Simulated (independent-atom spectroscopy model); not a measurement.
Model calculation of the refractive index n = 1 − δ + i β from Henke atomic scattering factors, independent atoms; the tables cover 30 eV to 30 keV.

The intended calculation: BaCr₂AsO₁₀, density 3.591 g/cm³, photon energy 1740 eV.

Q: This was typed. What does the program do?

```yaml
formula: BaCr2AsO10
density: 0.3591   # g/cm3
photon_energy: 1740   # eV
```

A: It runs and returns δ = 2.155e-05, β = 4.817e-06. The density was typed ten times too small, and δ and β scale with it. The sound input gives δ = 2.155e-04 and β = 4.817e-05.
